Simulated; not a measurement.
A run. Input:

Input:
```yaml
crystal:
  lattice:
    - [4.2272052037, 0.0, 0.0]
    - [0.0, 4.2272052037, 0.0]
    - [0.0, 0.0, 4.2272052037]
  atoms:
    - { symbol: Ba, position: [0.0, 0.0, 0.0] }
    - { symbol: Zr, position: [0.5, 0.5, 0.5] }
    - { symbol: O, position: [0.5, 0.0, 0.5] }
    - { symbol: O, position: [0.0, 0.5, 0.5] }
    - { symbol: O, position: [0.5, 0.5, 0.0] }
kpoints:
  mp_grid: { grid: [7, 7, 7] }
  band_path:
    path:
      - [[0.0, 0.0, 0.0], [0.0, 0.5, 0.0], [0.5, 0.5, 0.0], [0.0, 0.0, 0.0], [0.5, 0.5, 0.5], [0.0, 0.5, 0.0]]  # Γ-X-M-Γ-R-X
      - [[0.5, 0.5, 0.5], [0.5, 0.5, 0.0]]  # R-M
      - [VBM, CBM]
    npoints: 18
basis: { xc_grid: 2 }
hamiltonian:
  xc: pbe
  pseudopotentials: { kind: paw }
scf:
  n_extra_bands: 10
  convergence: { dr2_threshold: 0.0000000001 }
  occupations: { method: fixed }
checkpoint: { write: static.run }
output:
  forces: true
  stress: true
  eigenvalues: true
  cutoff_correction: 700 eV
  dos:
    e_range: [-15.0, 12.0]
    de: 0.05
    nscf_kmesh: { grid: [10, 10, 10] }
    projected: { site_lists: { cell: [Ba, O, Zr] } }
```

Output (shortened):

```
Pseudopotential: Ba, paw, valence charge 10
Pseudopotential: Zr, paw, valence charge 12
Pseudopotential: O, paw, valence charge 6
Functional definition: PBE
Crystal: 5 atoms, lattice volume = 75.537 Å³
Basis set: ecut = 420 eV, 1419 PW (Γ), exchange–correlation on 60×60×60 points (8 copies of the dense FFT grid, shifted against one another)
Bands: 30, of which v1, the nominal top of the filled ones, is band 20 counted from 1 (19 counted from 0)
Symmetry: 48 space group operations
Space group: Pm-3m (ITA 221), of the structure as read, at distance tolerance 4.2e-5 Å
k-points: 20 of 343
SCF iter   1: F=—  HF=-11844.694486 eV  |F-HF|=—  |Δ(HF+E_count)|=         —  Δρ=7.54e-4  dr2=2.58e-4  ethr=1.77e-3  ⟨swp⟩=4.5  Hψ=2486  notcnv=0  defer=127
preconditioner: auto → Resta (q_TF=auto, 2.454 Å⁻¹)
SCF iter   2: F=—  HF=-11844.694640 eV  |F-HF|=—  |Δ(HF+E_count)|=   1.54e-4  Δρ=6.17e-4  dr2=2.06e-4  ethr=6.46e-7  ⟨swp⟩=2.5  Hψ=1260  notcnv=0  defer=156
SCF iter   3: F=—  HF=-11844.694683 eV  |F-HF|=—  |Δ(HF+E_count)|=   4.33e-5  Δρ=2.85e-4  dr2=2.98e-5  ethr=5.16e-7  ⟨swp⟩=2.0  Hψ=823  notcnv=0  defer=147
SCF iter   4: F=—  HF=-11844.694665 eV  |F-HF|=—  |Δ(HF+E_count)|=   1.80e-5  Δρ=1.21e-4  dr2=4.08e-6  ethr=7.46e-8  ⟨swp⟩=2.4  Hψ=925  notcnv=0  defer=113
SCF iter   5: F=—  HF=-11844.694672 eV  |F-HF|=—  |Δ(HF+E_count)|=   7.12e-6  Δρ=3.96e-5  dr2=4.31e-7  ethr=1.02e-8  ⟨swp⟩=2.8  Hψ=941  notcnv=0  defer=100
SCF iter   6: F=—  HF=-11844.694673 eV  |F-HF|=—  |Δ(HF+E_count)|=   8.97e-7  Δρ=7.51e-6  dr2=1.70e-8  ethr=1.08e-9  ⟨swp⟩=2.1  Hψ=811  notcnv=0  defer=102
SCF iter   7: F=—  HF=-11844.694673 eV  |F-HF|=—  |Δ(HF+E_count)|=   2.17e-8  Δρ=5.15e-7  dr2=2.98e-10  ethr=4.24e-11  ⟨swp⟩=2.1  Hψ=865  notcnv=0  defer=101
SCF iter   8: F=-11844.694673 eV  HF=-11844.694673 eV  |F-HF|=6.91e-11  |Δ(HF+E_count)|=  1.02e-10  Δρ=3.03e-7  dr2=9.03e-11  ethr=1.00e-12  ⟨swp⟩=13.4  Hψ=3949  notcnv=0
SCF 1 converged in 8 iterations: F = -11844.694673 eV  dr2 = 9.03e-11
NSCF: frozen V_eff on 20 k-points
NSCF: frozen V_eff on 20 k-points
NSCF: frozen V_eff on 20 k-points
NSCF: frozen V_eff on 20 k-points
NSCF: frozen V_eff on 4 k-points
NSCF: frozen V_eff on 6 k-points
NSCF: frozen V_eff on 6 k-points
NSCF: frozen V_eff on 6 k-points
NSCF: frozen V_eff on 6 k-points
NSCF: frozen V_eff on 3 k-points
NSCF: frozen V_eff on 129 k-points
NSCF: frozen V_eff on 56 k-points
SCF converged after 8 iterations
Free energy (F): -11844.694673 eV
Harris-Foulkes:  -11844.694673 eV  (|F-HF|=6.91e-11)
Internal energy: -11844.694673 eV  (E = F + TS)
E sigma→0 (E₀):  -11844.694673 eV
Estimated correction to a cutoff of 700 eV: -0.018964 eV
Fermi energy:    9.445831 eV
--- Per-component energies (eV) ---
  E_band       = -105.391494
  E_kinetic    = 1030.799967
  E_local      = -1968.988405  (includes V_loc(G=0)·N_el)
  E_nonlocal   = 275.796474
  E_hartree    = 696.143202
  E_xc         = -555.429701
  E_vxc        = -614.594017  (∫ρ·V_xc dr)
  E_paw        = -8652.101634  (= ΣΔE_a)
  E_vpaw       = -220.699675  (= ΣTr[D̂ρ^β])
  E_aug_tail   = 0.007392  (compensation charges beyond the density's cutoff)
  E_ewald      = -2670.921970
  E_smearing   =  0.000000  (= −TS)
  E_closure    = 0.000000  (closes the sum)
  Σ components = -11844.694673   (vs F -11844.694673, Δ=0.00e0)
  [band-id]    e_kinetic+e_local+e_nonlocal+2·e_hartree+e_vxc+e_vpaw+e_augmentation_tail = -105.391859   (vs E_band -105.391494, Δ=-3.65e-4)
--- Forces (eV/Å), atoms counted from 1 ---
  atom   1  Ba     0.00000000     0.00000000     0.00000000
  atom   2  Zr     0.00000000     0.00000000     0.00000000
  atom   3  O      0.00000000     0.00000000     0.00000000
  atom   4  O      0.00000000     0.00000000     0.00000000
  atom   5  O      0.00000000     0.00000000     0.00000000
  max |Σ_I F_I| component: 0.0 eV/Å
--- Stress (GPa, compression-positive) ---
        0.001408       0.000000       0.000000
        0.000000       0.001408       0.000000
        0.000000       0.000000       0.001408
  P = ⅓ Tr σ = 0.0014 GPa (0.014 kbar)
--- Band table (eV; the first three rows and the last of 20) ---
  k-point 0: bands = ["-37.6423", "-15.7731", "-15.7731", "-15.7731", "-15.7606", "-6.7960", "-6.5044", "-6.5044", "-0.9000", "-0.9000", "-0.9000", "8.0328", "8.0328", "8.0328", "8.5382", "8.5382", "8.5382", "9.2745", "9.2745", "9.2745", "12.6788", "12.6788", …
  k-point 1: bands = ["-37.6418", "-15.8802", "-15.7719", "-15.7719", "-15.6855", "-6.7900", "-6.5007", "-6.3866", "-0.8879", "-0.8879", "-0.8670", "7.7154", "7.9750", "7.9750", "8.3610", "8.3610", "8.4059", "8.7835", "9.2051", "9.2051", "12.7368", "13.1132", …
  k-point 2: bands = ["-37.6407", "-16.0031", "-15.7693", "-15.7693", "-15.6317", "-6.8565", "-6.4922", "-6.0226", "-0.8603", "-0.8603", "-0.7934", "6.8151", "7.8247", "7.8247", "8.0358", "8.0358", "8.1343", "8.1403", "9.1012", "9.1012", "12.8789", "14.0727", …
  k-point 19: bands = ["-37.6348", "-15.9693", "-15.9678", "-15.9678", "-15.6492", "-5.7456", "-5.7064", "-5.7064", "-1.3062", "-1.3062", "-1.2450", "5.9786", "5.9786", "6.1570", "6.9019", "7.0328", "7.0328", "9.3833", "9.3833", "9.4458", "15.4233", …
```

Cost: around 20 core-seconds (rough) on shared cores.

Symmetry was held in the PBE relaxation. No spin polarisation was allowed. Spin–orbit coupling is left out wherever it is not named.

Potentials: the later of the program's two PAW sets.

The program is a plane-wave DFT code.
